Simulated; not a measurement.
**Stress against strain in Ag**

```yaml
crystal:
  lattice:
    - [0.00000, 2.04310, 2.04310]
    - [2.04310, 0.00000, 2.04310]
    - [2.04310, 2.04310, 0.00000]
  atoms:
    - { symbol: Ag, position: [0.00000, 0.00000, 0.00000] }
```

The cell comes from COD entry 9008459, which wasn't checked; take it as a given geometry.

Level of theory: DFT, LDA, all-electron LAPW, scalar-relativistic.

Settings: a Γ-centred 15×15×15 k mesh, Fermi–Dirac smearing of 0.05 eV, basis error target 1 meV/atom, no spin polarisation.

The strain is applied along the Cartesian axes of the cell as listed (the other components stay zero). Fractional coordinates are held (clamped ions).

σ is the change of stress from the unstrained cell, whose pressure is -7.45 GPa (positive in compression); in σ tension is positive, so slopes are stress–strain coefficients at that pressure. In a metal the k mesh adds noise.

Only quantities that a quadratic follows smoothly over the whole series are listed; rougher ones are left out.

```tsv
εxx = εyy	σzz (GPa)	σxx (GPa)
-0.0300	-6.25	-7.52
-0.0200	-3.97	-4.62
0.0000	0.00	0.00
0.0100	1.77	1.76
0.0200	3.31	3.27
0.0300	4.54	4.62
```

Task: Fit the series and read off the stiffness at zero strain.

Result: Least-squares fits y = p0 + p1 x + p2 x² to the rows give σzz (GPa): p1 = 181, p2 = -980; σxx (GPa): p1 = 201, p2 = -1600. So 2 C12 = 181 GPa and C11 + C12 = 201 GPa.

Task: One run, at εxx = εyy = -0.0100, is withheld. Predict its row.

Result: The fits give -1.86, -2.21; the run gave -1.91, -2.11.

Cost: 7 timed runs behind this took 11 to 18 s of wall time each (median 12 s), on one thread of various Arm Neoverse and Intel Xeon processors. Launch command: `dft run input.yaml --threads 1 --pin off --max-ram 3072MiB --backend cpu --events-out ev --progress --plain --runs-dir out`. The hosts were shared, so the times are rough. The program was a development build.
